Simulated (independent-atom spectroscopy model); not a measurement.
Electron backscattering and penetration of LaI₃

Material: LaI₃, density 5.212 g/cm³ (from a DFT-relaxed cell). Simulated by single-scattering Monte Carlo in a thick homogeneous target (6000 tracks per energy, so values carry statistical noise): Dirac partial-wave elastic cross sections of free atoms and continuous slowing down by the Joy-Luo formula, without straggling or secondary electrons. Tracks are followed down to 3 % of the beam energy or 100 eV, whichever is larger.

Input settings:

```yaml
task: "sem"
elements: ["La", "I"]
counts: [1, 3]
density: 5.212   # g/cm^3
beam_energy: [5, 20, 30]   # keV
tilt: 45   # deg
```

Beam tilt 45° from the normal.

```
beam (keV)  backscatter coefficient  mean exit energy / beam energy  depth holding 99 % of tracks (nm)  median deposition depth (nm)  radius holding 90 % of exits (nm)
         5                     0.49                            0.76                                200                            55                                120
        20                     0.52                            0.79                               1700                           480                                970
        30                     0.52                            0.79                               3400                           940                               1900
```

Run: 1.8 s of CPU time on 1 thread of Intel(R) Xeon(R) Processor @ 2.60GHz (shared host), peak memory 0.87 GiB.
